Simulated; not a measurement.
Consider the following.

SrTiO3 (cubic perovskite)

```yaml
crystal:
  lattice:
    - [7.87283, 0.00000, 0.00000]
    - [3.93641, 3.93641, 0.00000]
    - [3.93641, 0.00000, 3.93641]
  atoms:
    - { symbol: Sr, position: [0.00000, 0.00000, 0.00000] }
    - { symbol: Sr, position: [0.50000, 0.00000, 0.00000] }
    - { symbol: Ti, position: [0.75000, 0.50000, 0.50000] }
    - { symbol: Ti, position: [0.25000, 0.50000, 0.50000] }
    - { symbol: O, position: [0.50000, 0.50000, 0.50000] }
    - { symbol: O, position: [0.00000, 0.50000, 0.50000] }
    - { symbol: O, position: [0.00000, 0.50000, 0.00000] }
    - { symbol: O, position: [0.50000, 0.50000, 0.00000] }
    - { symbol: O, position: [0.00000, 0.00000, 0.50000] }
    - { symbol: O, position: [0.50000, 0.00000, 0.50000] }
```

A phonon eigenvector at R = (0.5, 0.5, 0.5) is frozen into this cell: atom i moves by Q times the vector below, so Q is the largest atomic displacement, in Å. The cell is held. It is one choice among 3 degenerate patterns. (q is in reciprocal vectors of the primitive cell; the cell shown is doubled to hold the pattern.)

| atom | x | y | z |
|---|---|---|---|
| O7 | 0.000 | -1.000 | 0.000 |
| O8 | 0.000 | 1.000 | 0.000 |
| O9 | 0.000 | 0.000 | 1.000 |
| O10 | 0.000 | 0.000 | -1.000 |

Atoms not listed stay in place.

Level of theory: PBE (plane waves to 420 eV, PAW, scalar-relativistic). k mesh 8×8×8 (Γ-centred), Fermi-Dirac smearing 0.05 eV. Energies are smeared free energies. SrTiO3 is run without spin polarisation. SrTiO3 was relaxed with its symmetry unable to fall. The zero of ΔE is the undisplaced structure.

The scan covers Q from -0.275 to 0.275 Å in 13 points.

Task: Which space group does the distorted structure have?

Result: I4/mcm (No. 140), lowered from Pm-3m.

Task: Is this a single well or a double well?

Result: A double well: the undisplaced structure is a maximum between two minima.

Task: By a smooth curve through the points, how far does the most displaced atom move to reach the deepest minimum?

Result: 0.16 Å from zero.

Task: What is the energy change at Q = 0.275 Å?

Result: 20.7 meV/cell.

Task: By a smooth curve, how deep is the well, measured from the undisplaced structure?

Result: 7.7 meV/cell, cell held fixed.

(A displaced cell: forces are minus the slopes of the energy, force constants its curvatures, and phonons follow from these.)
